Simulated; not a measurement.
# DyAgB4F16: a bulk modulus from differences

It was reached by relaxing an invented guess, and it needn't be the stable form of this composition.

The calculation used DFT PBE, scalar-relativistic, plane waves, PAW, and for the lanthanide a 4f-in-core norm-conserving potential. Plane waves to 630 eV, a 4×4×4 mesh through Γ for the 22-atom cell and 0.02 eV Gaussian smearing; no spin polarisation.

```
CELL_PARAMETERS angstrom
5.40691 0.00000 0.00000
-0.00821 6.87571 0.00000
-0.44883 -1.49273 9.39097
ATOMIC_POSITIONS crystal
Dy 0.48074 0.97249 0.47238
Ag 0.99692 0.03753 0.98684
B 0.01881 0.78487 0.31959
B 0.44822 0.77312 0.79930
B 0.52663 0.18653 0.22481
B 0.00514 0.26118 0.66272
F 0.80326 0.75937 0.39809
F 0.08219 0.99270 0.35012
F 0.98414 0.71942 0.17896
F 0.22838 0.69761 0.38449
F 0.52386 0.58987 0.81522
F 0.19267 0.80215 0.81155
F 0.57907 0.92577 0.88755
F 0.49837 0.80158 0.64733
F 0.74519 0.24580 0.17645
F 0.53282 0.97360 0.22928
F 0.50733 0.26184 0.37648
F 0.31953 0.23356 0.14835
F 0.99557 0.42522 0.60200
F 0.80189 0.12328 0.59928
F 0.99581 0.28321 0.80764
F 0.23345 0.14929 0.62158
```

The cell was set to several volumes, with shape and atoms relaxed at each where symmetry leaves them free. Pressure is positive in compression, and energies count from the lowest row.

```csv
row,V (Å³/atom),P (GPa),ΔE (meV/atom),gap on mesh (eV)
1,13.965,0.94,4.1,4.21
2,14.441,0.56,1.9,4.19
3,14.917,?,?,?
4,15.393,0.11,0.1,4.17
5,15.869,0.00,0.0,4.15
6,16.345,-0.06,0.1,4.14
7,16.821,-0.08,0.3,4.14
8,17.456,-0.11,0.6,4.15
```

**Question.** Find B = −V·ΔP/ΔV from rows 4 and 6 and from rows 1 and 2, and from the two its slope B′ and its value B0 at zero pressure.

**Answer.** Rows 4 and 6 give −(15.393 + 16.345)/2 × (-0.06 − (0.11))/(16.345 − 15.393) = 2.8 GPa at a mean pressure of 0.03 GPa. Rows 1 and 2 give −(13.965 + 14.441)/2 × (0.56 − (0.94))/(14.441 − 13.965) = 11.3 GPa at a mean pressure of 0.75 GPa. So B′ = (11.3 − 2.8)/(0.75 − (0.03)) = 11.81 and B0 = 2.8 − 11.81 × (0.03) = 2.4 GPa. A third-order Birch–Murnaghan fit to all the energies gives B0 = 2.8 GPa and B′ = 18.9.

**Question.** Estimate the pressure and energy of row 3.

**Answer.** From row 5, V0 = 15.869 × (1 + (0.00)/2.4) = 15.869 Å³/atom. Murnaghan's form P = (B0/B′)·[(V0/V)^B′ − 1] gives (2.4/11.81) × [(15.869/14.917)^11.81 − 1] = 0.22 GPa; the computed pressure is 0.29 GPa, so the estimate is off by -0.07 GPa. The work of compression from row 4, with the mean of the two pressures, gives ΔE = 0.1 + (0.22 + 0.11)/2 × (15.393 − 14.917)/160.2 × 1000 = 0.6 meV/atom (1 eV/Å³ = 160.2 GPa); the computed value is 0.7 meV/atom.

**Question.** Fit the gap against pressure through the other rows and estimate it at the computed pressure of row 3.

**Answer.** Over the 7 rows the mean pressure is 0.1943 GPa and the mean gap is 4.164 eV. The sums of products of deviations are S_xx = 0.9672 and S_xy = 0.06297, so the slope is 0.06297/0.9672 = 0.06511 (r = 0.97, rms misfit 0.01 eV). At 0.29 GPa the line gives 4.164 + (0.06511) × (0.29 − 0.1943) = 4.17 eV. The computed value is 4.18 eV, so the line is off by -0.01 eV, no more than the largest miss among the fitted rows (0.01 eV). 

Weakly bound directions are ill-defined at this level, which has no dispersion term. Kohn–Sham gaps at this level usually fall short of measured ones. All volumes keep the k mesh of the relaxed cell. A later test with randomly moved atoms came back to the same energy, though modes that don't fit the test's cell weren't probed.

The lanthanide is trivalent by construction, without f bands, f moments or other valences.

Wall-clock times with 22 atoms in the input, where recorded: PBE single point, 10 s on 8 threads; PBE cell relaxation, 39 s on 8 threads; PBE fixed-volume relaxation (7 runs), 3.1 to 8.8 min each on 5 threads. They ran on Intel Xeon 6975P-C (Granite Rapids). Launch command of the longest: `dft run input.yaml --threads 5 --pin off --max-ram 17920MiB --backend cpu --events-out ev --progress --plain --runs-dir out`. Each time covers all that its run computed. The hosts were shared with other jobs. The program was a development build.
